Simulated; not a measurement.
**A plane-wave run on RbSr₂Nb₃O₁₀**

Input file of the program:

```yaml
crystal:
  lattice:
    - [3.8944, 0.0, 0.0]
    - [0.0, 3.8944, 0.0]
    - [0.0, 0.0, 15.271]
  atoms:
    - { symbol: O, position: [0.0, 0.5, 0.265] }
    - { symbol: O, position: [0.5, 0.0, 0.265] }
    - { symbol: O, position: [0.0, 0.5, 0.735] }
    - { symbol: O, position: [0.5, 0.0, 0.735] }
    - { symbol: O, position: [0.0, 0.0, 0.4] }
    - { symbol: O, position: [0.0, 0.0, 0.6] }
    - { symbol: Rb, position: [0.5, 0.5, 0.5] }
    - { symbol: O, position: [0.0, 0.5, 0.0] }
    - { symbol: O, position: [0.5, 0.0, 0.0] }
    - { symbol: Nb, position: [0.0, 0.0, 0.0] }
    - { symbol: Nb, position: [0.0, 0.0, 0.2887] }
    - { symbol: Nb, position: [0.0, 0.0, 0.7113] }
    - { symbol: Sr, position: [0.5, 0.5, 0.1461] }
    - { symbol: Sr, position: [0.5, 0.5, 0.8539] }
    - { symbol: O, position: [0.0, 0.0, 0.129] }
    - { symbol: O, position: [0.0, 0.0, 0.871] }
  symmetry: { tolerance: 0.0003 }
kpoints:
  mp_grid: { grid: [7, 7, 2], shift: [0, 0, 0] }
magnetization:
  spin_polarized: false
scf:
  occupations: { method: gaussian, width: 0.052 }
  lower_state_search: "off"
  max_iter: 200
hamiltonian:
  pseudopotentials: { kind: paw }
  xc: r2scan
basis:
  ecutwfc: 500
  fft_grid_basis: typed
output:
  forces: true
  stress: true
  eigenvalues: true
  populations: true
  elf: true
  write_potential: true
  volumetric_format: npy
  dos:
    e_range: [-12, 8]
    de: 0.05
    projected: { site_lists: { Nb: [Nb], O: [O], Rb: [Rb], Sr: [Sr] } }
checkpoint:
  read: saved_state
```

The saved state is an earlier solution for the same cell, perhaps on another mesh. 

Parts of the output:

```
Pseudopotentials: kind: paw
Pseudopotential: O, paw, valence charge 6, recommended cutoff 500 eV (meta_gga), O.paw
Pseudopotential: Rb, paw, valence charge 9, recommended cutoff 500 eV (meta_gga), Rb.paw
Pseudopotential: Nb, paw, valence charge 13, recommended cutoff 500 eV (meta_gga), Nb.paw
Pseudopotential: Sr, paw, valence charge 10, recommended cutoff 500 eV (meta_gga), Sr.paw
Functional definition: r2SCAN
  exchange = r2scan_x(k0 = k0, k1 = k1, a1 = a1)
  correlation = r2scan_c
Crystal: 16 atoms, lattice volume = 231.605 Å³
Basis set: ecut = 500 eV, 5831 PW (Γ), exchange–correlation on 120×120×480 points (64 copies of the dense FFT grid, shifted against one another)
Bands: 80, of which v1, the nominal top of the filled ones, is band 64 counted from 1 (63 counted from 0)
Symmetry: 16 space group operations
Space group: P4/mmm (ITA 123), of the structure as read, at distance tolerance 1.8e-3 Å
k-points: 20 of 98
Initial density: read from a saved state, or passed on in memory by an earlier SCF of this step, an earlier step, the calling program or the single point that the run made first
Functional: x = r2scan, c = r2scan; τ floored in thin density (d = 2e-4 eV/Å³)
Free energy (F): -29787.5651 eV
Harris-Foulkes:  -29787.5651 eV  (|F-HF|=2.04e-9)
Internal energy: -29787.5651 eV  (E = F + TS)
E sigma→0 (E₀):  -29787.5651 eV
Fermi energy:    8.3994 eV
--- Per-component energies (eV) ---
  E_band       = -861.0866
  E_kinetic    = 3646.1710
  E_local      = -11729.1158  (includes V_loc(G=0)·N_el)
  E_nonlocal   = 1390.6197
  E_hartree    = 4394.0615
  E_xc         = -1705.6437
  E_vxc        = -2288.5633  (∫ρ·V_xc dr)
  E_paw        = -18932.3250  (= ΣΔE_a)
  E_vpaw       = -809.0497  (= ΣTr[D̂ρ^β])
  E_aug_tail   = 0.0104  (compensation charges beyond the density's cutoff)
  E_vtau       = 140.7183  (kinetic-family band-sum trace: ∫τ·v_τ [+ j·A + Jᵃ·Aᵃ] dr)
  E_ewald      = -6850.0075
  E_core_change = -1.3357  (= ΣΔE_core)
  E_smearing   =  0.0000  (= −TS)
--- Forces (eV/Å), atoms counted from 1 ---
  atom   1  O      0.0000     0.0000    -0.7150
  atom   2  O      0.0000     0.0000    -0.7150
  atom   3  O      0.0000     0.0000     0.7150
  atom   4  O      0.0000     0.0000     0.7150
  atom   5  O      0.0000     0.0000     3.0728
  atom   6  O      0.0000     0.0000    -3.0728
  atom   7  Rb     0.0000     0.0000     0.0000
  atom   8  O      0.0000     0.0000     0.0000
  atom   9  O      0.0000     0.0000     0.0000
  atom  10  Nb     0.0000     0.0000     0.0000
  atom  11  Nb     0.0000     0.0000    -1.7586
  atom  12  Nb     0.0000     0.0000     1.7586
  atom  13  Sr     0.0000     0.0000     0.4114
  atom  14  Sr     0.0000     0.0000    -0.4114
  atom  15  O      0.0000     0.0000    -0.3850
  atom  16  O      0.0000     0.0000     0.3850
--- Stress (GPa, compression-positive) ---
        5.0284       0.0000       0.0000
        0.0000       5.0284       0.0000
        0.0000       0.0000       6.5845
  P = ⅓ Tr σ = 5.5471 GPa (55.471 kbar)
--- Löwdin populations: 16 sites ---
  site symbol       q [e]
     0      O      6.8162
     1      O      6.8162
     2      O      6.8162
     3      O      6.8162
     4      O      6.6095
     5      O      6.6095
     6     Rb      8.1569
     7      O      6.7805
     8      O      6.7805
     9     Nb     11.5553
    10     Nb     11.4729
    11     Nb     11.4729
    12     Sr      8.2370
    13     Sr      8.2370
    14      O      6.9480
    15      O      6.9480
  spilling = 0.0072 (of n_electrons = 128.0000)
```

Caveats: forces this large suggest misplaced atoms in the database entry; atoms or cell far from equilibrium.

The run behind this (16 atoms in its input) took 48 s on one thread (processor not recorded). The program was a development build.
